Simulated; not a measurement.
A starting guess for HfScTaN3:

```yaml
crystal:
  lattice:
    - [3.20000, 0.00000, 0.00000]
    - [-1.60000, 2.77128, 0.00000]
    - [0.00000, 0.00000, 7.86000]
  atoms:
    - { symbol: Hf, position: [0.00000, 0.00000, 0.00000] }
    - { symbol: Sc, position: [0.33333, 0.66667, 0.33333] }
    - { symbol: Ta, position: [0.66667, 0.33333, 0.66667] }
    - { symbol: N, position: [0.66667, 0.33333, 0.16667] }
    - { symbol: N, position: [0.00000, 0.00000, 0.50000] }
    - { symbol: N, position: [0.33333, 0.66667, 0.83333] }
```

Question: What pressure and largest force component does r²SCAN (plane waves, PAW) find here?

Answer: -11.9 GPa and 0.75 eV/Å.

Question: Cell and atoms are relaxed under the start's symmetry. What changes?

Answer: The volume shrinks by 4.3 % and the energy changes by -27 meV/atom; space group P3m1. Structure at the end of this first relaxation, on a coarse k-mesh:
```yaml
crystal:
  lattice:
    - [3.15952, 0.00000, 0.00000]
    - [-1.57976, 2.73623, 0.00000]
    - [0.00000, 0.00000, 7.71524]
  atoms:
    - { symbol: Hf, position: [0.00000, 0.00000, 0.99552] }
    - { symbol: Sc, position: [0.33333, 0.66667, 0.33848] }
    - { symbol: Ta, position: [0.66667, 0.33333, 0.66754] }
    - { symbol: N, position: [0.66667, 0.33333, 0.16348] }
    - { symbol: N, position: [0.00000, 0.00000, 0.50502] }
    - { symbol: N, position: [0.33333, 0.66667, 0.82997] }
```

The start of the workflow was typed in or built on a structure type; neither database checked (COD, Materials Project) lists it. Its standing as an ambient phase is unchecked. The r²SCAN relaxation kept the symmetry of its start; its stability against distortions is not shown here. No spin polarisation was allowed. Scalar-relativistic: spin–orbit coupling is off unless named, which matters more the heavier the elements.

Potentials: the later of the program's two PAW sets.
